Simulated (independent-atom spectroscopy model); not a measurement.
YbSi: X-ray fluorescence

Material: YbSi, density 7.138 g/cm³ (from a DFT-relaxed cell). Simulated primary fluorescence of a thick homogeneous sample (Sherman equation, xraylib cascade cross sections); no secondary enhancement or detector response. Only a fixed set of main lines is modelled (Kα, Kβ; from Sc Lℓ, Lη, Lα, Lβ1-4,6,15, Lγ1-3; from Gd Mα and Mβ, which are rough), and Siegbahn partners within 80 eV are merged at their weighted mean. Lines under 1 keV or 0.3 % are left out.

Input settings:

```yaml
task: "xrf"
elements: ["Yb", "Si"]
counts: [1, 1]
density: 7.138   # g/cm^3
photon_energy: 59.54   # keV
incidence_angle: 90   # deg
take_off_angle: 30   # deg
```

Conditions: 59.54 keV photons, incidence 90°, take-off 30° from the surface.

```
energy (keV)  assignment  relative intensity  depth (μm)
       1.522    Yb Mα1,2                 2.7        0.58
       6.545       Yb Lℓ                 3.2         3.1
       7.411    Yb Lα1,2               100.0         4.3
       7.580       Yb Lη                 1.9         4.5
       8.313      Yb Lβ4                35.2         5.7
       8.402      Yb Lβ1                89.6         5.9
       8.456      Yb Lβ6                 1.5         6.0
       8.537      Yb Lβ3                49.9         6.1
       8.757   Yb Lβ2,15                26.0         6.5
       9.780      Yb Lγ1                 9.5         3.5
      10.121    Yb Lγ2,3                 9.8         2.8
```

The depth is the 1/e sampling depth of each line in this geometry.

No peak is listed for Si: its lines are not excited, lie outside the range or fall under the cut.
